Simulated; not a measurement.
ZrSi₂:
```
ZrSi2
1.0
    1.82490    -7.24814     0.00000
    1.82490     7.24814     0.00000
    0.00000     0.00000     3.63430
Si Zr
4 2
Direct
  0.94617   0.05383   0.75000
  0.05383   0.94617   0.25000
  0.24988   0.75012   0.75000
  0.75012   0.24988   0.25000
  0.60483   0.39517   0.75000
  0.39517   0.60483   0.25000
```

Relaxed with LDA.

Question: Decompose the optical modes at the zone centre into irreducible representations, and say which are infrared and Raman allowed.

Answer: Point group mmm: Γ_opt = 3Ag + 3B1g + 2B1u + 2B2u + 3B3g + 2B3u. Infrared: B1u, B2u, B3u. Raman: Ag, B1g, B3g.

Question: Assign frequencies (DFPT, the unnamed program at the LDA level (PAW)).

Answer: B1g 159, B3g 163, B3u 192, B1u 196, B2u 215, Ag 227, B1g 274, B3g 283, Ag 290, B2u 324, Ag 331, B1g 341, B1u 343, B3u 352, B3g 449 cm⁻¹.

Subscripts of B labels follow the axes of the standard setting.

Space group Cmcm. The LDA relaxation kept the symmetry of its start. The run is not spin-polarised. As this level gives no gap, phonon frequencies hold no LO–TO term and depend on the k-mesh and smearing (Fermi–Dirac, 0.1 eV here).

Potentials: the later of the program's two PAW sets.
